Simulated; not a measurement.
Data:

HfO2 (space group Pnma)

```yaml
crystal:
  lattice:
    - [5.52679, 0.00000, 0.00000]
    - [0.00000, 3.29382, 0.00000]
    - [0.00000, 0.00000, 6.45308]
  atoms:
    - { symbol: Hf, position: [0.75318, 0.25000, 0.11130] }
    - { symbol: Hf, position: [0.24682, 0.75000, 0.88870] }
    - { symbol: Hf, position: [0.74682, 0.75000, 0.61130] }
    - { symbol: Hf, position: [0.25318, 0.25000, 0.38870] }
    - { symbol: O, position: [0.97640, 0.75000, 0.33944] }
    - { symbol: O, position: [0.02360, 0.25000, 0.66056] }
    - { symbol: O, position: [0.52360, 0.25000, 0.83944] }
    - { symbol: O, position: [0.47640, 0.75000, 0.16056] }
    - { symbol: O, position: [0.85965, 0.75000, 0.92544] }
    - { symbol: O, position: [0.14035, 0.25000, 0.07456] }
    - { symbol: O, position: [0.64035, 0.25000, 0.42544] }
    - { symbol: O, position: [0.35965, 0.75000, 0.57456] }
```

This relaxed cell (volume V₀) is scaled evenly in all directions, its shape held. The atoms relax within the cell's symmetry.

Calculation: PBEsol (plane waves to 420 eV, PAW, scalar-relativistic). k mesh 5×8×4 (Γ-centred), Fermi-Dirac smearing 0.05 eV. Energies are smeared free energies. Compression counts positive. With the shape held, the modulus is that of even scaling; a crystal free to change shape is softer. HfO2 is run without spin polarisation. HfO2 was relaxed with its symmetry unable to fall. Spin-orbit coupling is left out, though Hf is heavy. This structure of HfO2 comes from the Materials Project and wasn't matched to a measured cell, so whether it has been observed is unchecked; the measured ambient cells at hand have space group No. 14 or 225. The zero of ΔE is the relaxed starting cell.

The scan covers V/V₀ from 0.940 to 1.060 in 13 points.

**Question.** What is the fitted pressure derivative B₀′?

**Answer.** 5.9.

**Question.** What bulk modulus at fixed cell shape B₀ follows from a third-order Birch-Murnaghan fit?

**Answer.** 255 GPa.

(A scan under strain: stresses follow from slopes of the energy per volume, elastic moduli from its curvatures.)
